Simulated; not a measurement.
Si (P6_3/mmc), relaxed with PBEsol (plane waves, PAW): a = 3.825 Å, b = 3.825 Å, c = 6.324 Å, α = 90.00°, β = 90.00°, γ = 120.00°.

```
Item                  Value
--------------------  -----
gap (eV)               0.29
B₀ by P(V) fit (GPa)   93.6
K_Hill (GPa)           93.8
G_Hill (GPa)           60.4
Θ_D (K)                 619
```

The same phase is relaxed and computed with PBE+D3(BJ) in the same code. What are the cell and these values now?

a = b = 3.817 Å, c = 6.312 Å, α = β = 90.00°, γ = 120.00°.

- gap (eV) = 0.39
- B₀ by P(V) fit (GPa) = 90.0
- K_Hill (GPa) = 94.4
- G_Hill (GPa) = 62.3
- Θ_D (K) = 627

Not the usual ambient phase: Si, P6_3/mmc (Si on 4f). All cells were relaxed under the symmetry of their starts (and spin orders); stability against distortions was not tested throughout.

Potentials: the later of the program's two PAW sets.

The program is a plane-wave DFT code.
